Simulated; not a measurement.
**How far is this GePd from the hull?**

Theory: DFT PBE, scalar-relativistic, plane waves, PAW. Settings: cutoff 420 eV, Γ-centred meshes spaced at most about 0.3 Å⁻¹, and about 0.25 Å⁻¹ or finer for metals (2π included), Gaussian smearing. No spin polarisation.

Formation energies are uncorrected and refer to the elements' standard structures at the same level.

All energies are static (0 K, no zero-point motion).

The competitors are the elements and 5 reference phases of this chemical system (from databases or known types: Ge8Pd21, GePd, GePd2, GePd3, GePd5), relaxed at the same level; other known phases may be missing.

The candidate was reached from: NbRu type (P4/mmm), changed on relaxing.

```
Ge Pd
1.0
     3.17167    0.00000    0.00000
     0.00000    3.17167    0.00000
     0.00000    0.00000    3.17167
Ge Pd
1 1
Direct
  0.00000 0.00000 0.00000
  0.50000 0.50000 0.50000
```

**Question.** Where does it stand against these competitors?

**Answer.** Not the lowest form: another structure of the same formula lies lower. Its formation energy is -0.251 eV/atom. The lowest competing phase at this composition is this:

| phase | space group | source | share of atoms | ΔE_f (eV/atom) |
| --- | --- | --- | --- | --- |
| GePd | Pnma (No. 62) | Materials Project | 1.0000 | -0.456 |

The candidate lies 0.21 eV/atom above this phase. The candidate matches no cell in the subsets of the Crystallography Open Database and the Materials Project at hand. A phase this far over the hull is unlikely to be made. It has the caesium chloride type.
